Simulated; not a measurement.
Relaxed-ion elastic tensor of VN in space group P-43m (No. 215; V on 4e, N on 4e) in GPa (Voigt order), PBEsol (plane waves, PAW); density 6.39 g/cm³, 8.44 Å³ per atom.

```
456  273  273  0.0  0.0  0.0
273  456  273  0.0  0.0  0.0
273  273  456  0.0  0.0  0.0
0.0  0.0  0.0  134  0.0  0.0
0.0  0.0  0.0  0.0  134  0.0
0.0  0.0  0.0  0.0  0.0  134
```

Problem. Is the crystal mechanically stable?

Solution. Yes: the smallest eigenvalue of C is 134 GPa.

Problem. Work out the Voigt, Reuss and Hill averages.

Solution. K_V = 334, K_R = 334, K_H = 334; G_V = 117, G_R = 113, G_H = 115 GPa.

Problem. Give Young's modulus, Poisson's ratio, Pugh's ratio and the universal anisotropy index.

Solution. E = 9KG/(3K + G) = 309 GPa; ν = 0.35; K/G = 2.91 (ductile by the Pugh limit of 1.75); A_U = 5G_V/G_R + K_V/K_R − 6 = 0.18.

Problem. Estimate the sound speeds and the Debye temperature.

Solution. v_l = √((K + 4G/3)/ρ) = 8740 m/s, v_t = √(G/ρ) = 4240 m/s, mean 4770 m/s; Θ = (h/k)(3n/4πV)^(1/3) v_m = 697 K.

Problem. Give the Zener ratio and Young's modulus along [100], [110] and [111].

Solution. A = 2C44/(C11 − C12) = 1.47; 1/E = S11 − 2(S11 − S12 − S44/2)Γ with Γ = 0, 1/4, 1/3 gives 251, 322, 355 GPa.

The start of the workflow was typed in or built on a structure type; neither database checked (COD, Materials Project) lists it. It is not the phase usual at ambient conditions (space group No. 225). Symmetry was held in the PBEsol relaxation; of distortions, only those at the zone centre were tested. The workflow began spin-polarised and lost its moments. As this level gives no gap, shear constants depend on the k-mesh and smearing (Fermi–Dirac, 0.1 eV here). On the denser mesh and wider smearing of the elastic run this cell carries a stress of 0.4 GPa.

Potentials: the earlier of the program's two PAW sets. The files were generated under PBE; for other functionals the program regenerates the frozen cores, and for LDA and PBEsol the local potential too.
